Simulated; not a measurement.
ZrCl2:
```xyz
3
Lattice="3.3968 0.0000 0.0000 -1.6984 2.9417 0.0000 0.0000 0.0000 33.0000" Properties=species:S:1:pos:R:3 pbc="T T F"
Cl     0.0000     0.0000    14.7875
Cl     0.0000     0.0000    18.2125
Zr     1.6984     0.9806    16.5000
```
Free-standing layer in the xy plane with vacuum along z and no interaction between images.

Relaxed with r²SCAN+D4. r²SCAN+D4 (plane waves, PAW) gives a gap of 1.20 eV.

What gap does HSE06 give on the same cell (PAW)?

1.57 eV, 0.37 eV more. The hybrid was solved on a coarser mesh and at special points; its gap is the smallest among all of these.

```csv
k,v1 r²SCAN+D4,c1 r²SCAN+D4,v1 HSE06,c1 HSE06
Γ,-0.51,1.35,?,?
M,-1.07,2.75,?,?
K,0.00,2.27,0.00,2.67
```

Top valence (v1) and lowest conduction level (c1) in eV from each method's valence maximum (which need not be a listed point): supply the withheld HSE06 values.


- Γ, v1 HSE06: -0.55
- Γ, c1 HSE06: 1.80
- M, v1 HSE06: -1.20
- M, c1 HSE06: 3.22

Cost on shared cores: the r²SCAN+D4 run (SCF on a 12×12×1 mesh, then bands and DOS) around 3 core-minutes (rough), the HSE06 run (SCF on 9×9×1, then a few points) around 15 core-minutes (rough); the tasks are unlike.

Space group P-6m2 (1H). The layer was cut from a bulk entry of the Materials Project (measured or hypothetical); whether that bulk phase is the ambient one, and whether the layer has been isolated, was not checked. The r²SCAN+D4 relaxation kept the symmetry of its start; its stability against distortions is not shown here. The run is not spin-polarised. Spin–orbit coupling is left out wherever it is not named.

Potentials: the later of the program's two PAW sets.
